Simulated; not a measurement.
Computed with an electronic-structure code (plane waves, PAW, 600 eV cutoff): PBE, scalar-relativistic, no spin polarisation, Γ-centred 10×10×6 mesh, 0.05 eV Gaussian smearing. The datasets are the program's generated set soft_2.

A crystal of composition XAs, relaxed at this level of theory, gives this pattern between 10° and 80°.

Cu Kα1 powder pattern (kinematic, no thermal factors).
```json
{"2θ (°)": "22.57", "relative intensity": "12"}
{"2θ (°)": "22.93", "relative intensity": "56"}
{"2θ (°)": "25.60", "relative intensity": "13"}
{"2θ (°)": "32.39", "relative intensity": "100"}
{"2θ (°)": "40.27", "relative intensity": "37"}
{"2θ (°)": "41.53", "relative intensity": "3"}
{"2θ (°)": "46.09", "relative intensity": "8"}
{"2θ (°)": "46.66", "relative intensity": "12"}
{"2θ (°)": "46.84", "relative intensity": "9"}
{"2θ (°)": "48.33", "relative intensity": "2"}
{"2θ (°)": "52.08", "relative intensity": "14"}
{"2θ (°)": "52.60", "relative intensity": "26"}
{"2θ (°)": "59.23", "relative intensity": "1"}
{"2θ (°)": "62.84", "relative intensity": "21"}
{"2θ (°)": "63.45", "relative intensity": "8"}
{"2θ (°)": "64.67", "relative intensity": "2"}
{"2θ (°)": "67.82", "relative intensity": "6"}
{"2θ (°)": "68.26", "relative intensity": "25"}
{"2θ (°)": "73.20", "relative intensity": "7"}
{"2θ (°)": "74.06", "relative intensity": "1"}
{"2θ (°)": "76.62", "relative intensity": "9"}
{"2θ (°)": "77.73", "relative intensity": "3"}
```

Problem. Which lattice and cell does the pattern come from?

Solution. Hexagonal, space group P6_3/mmc (No. 194), a = 4.476 Å, b = 4.476 Å, c = 7.871 Å, α = 90.00°, β = 90.00°, γ = 120.00°. The line positions fix the lattice at most, not the space group, and lines under 1 % of the strongest aren't listed; this is the group of the computed cell.

The calculation on XAs, where X is one element, gave:

```yaml
Band_gap: 0.08 eV (close to the smearing width)
Smallest_direct_gap: 0.08 eV
Bader_charges: X 1.71; As -1.71 e
f_electrons_orthogonalised_atomic_orbitals: X 0.42
Formation_energy_from_the_elements_0_K_uncorrected: -1.30 eV/atom
Bulk_modulus_Birch–Murnaghan: 55 GPa
Pressure_derivative_B0′: 4.1
```

Sites: X on 2a, As on 2c.

Problem. Which element is X?
A. Ac
B. Th
C. Ra
D. Fr

Solution. A. X is Ac, so the compound is AcAs.

The start was a prototype's sites filled with these elements, not a measured cell.

For elements this heavy, spin–orbit coupling would shift levels and gaps; it isn't included here.

Wall times with 4 atoms in the input, where recorded: PBE fixed-volume relaxation (7 runs), 18 to 42 s each; PBE single point, 46 s. They ran on 2 threads of Intel Xeon 6975P-C (Granite Rapids). Launch command: `dft run input.yaml --threads 2 --pin off --max-ram 3072MiB --backend cpu --events-out ev --progress --plain --runs-dir out`. Each time covers all that its run computed. The hosts were shared, so the times are rough. The program was a development build.
